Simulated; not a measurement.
## CrB-type CmNi

Method: PBE+U (U_eff = 4 eV on Cm 5f), scalar-relativistic; collinear spin; PAW, 420 eV, Γ-centred 6×6×4 mesh, 0.05 eV Gaussian smearing; PAW files: the program's generated set soft_2.

```
CELL_PARAMETERS angstrom
1.91057 -5.25057 0.00000
1.91057 5.25057 0.00000
0.00000 0.00000 4.23019
ATOMIC_POSITIONS crystal
Cm 0.86038 0.13962 0.25000
Cm 0.13962 0.86038 0.75000
Ni 0.57081 0.42919 0.25000
Ni 0.42919 0.57081 0.75000
```

The structure was built from a prototype; whether the compound forms in it isn't claimed.

Starting moments (μB, in the order of the atoms): 7.58, 7.58, -0.11, -0.11.

The open shells were started in several ways at this geometry:
- carried from the relaxation
- from atoms, symmetry kept, no search for lower states
- from atoms, default search
- typed occupation matrices (real harmonics drawn at random), symmetry off
- typed occupation matrices (random orbitals), symmetry off
- from atoms, wider search

**Question.** Do they end in different states?

**Answer.** No. All 6 end within 0.5 meV/atom, with a gap of zero (metallic), spin moments Cm 6.91; Ni -0.08 μB and occupations Cm1 up: 1.00 1.00 1.00 1.00 1.00 1.00 1.00; Cm1 down: 0.01 0.01 0.01 0.01 0.01 0.01 0.01; Cm2 up: 1.00 1.00 1.00 1.00 1.00 1.00 1.00; Cm2 down: 0.01 0.01 0.01 0.01 0.01 0.01 0.01.

No spin–orbit coupling, a notable omission for heavy elements. Site moments are of spin, integrated over atomic spheres. The k-mesh is coarse, so small energy differences aren't converged.

Run times: 7 of the runs behind this (inputs of 4 atoms) took 15 s to 2.5 min of wall time each (median 20 s), on 2 threads (processor not recorded). The program was a development build.
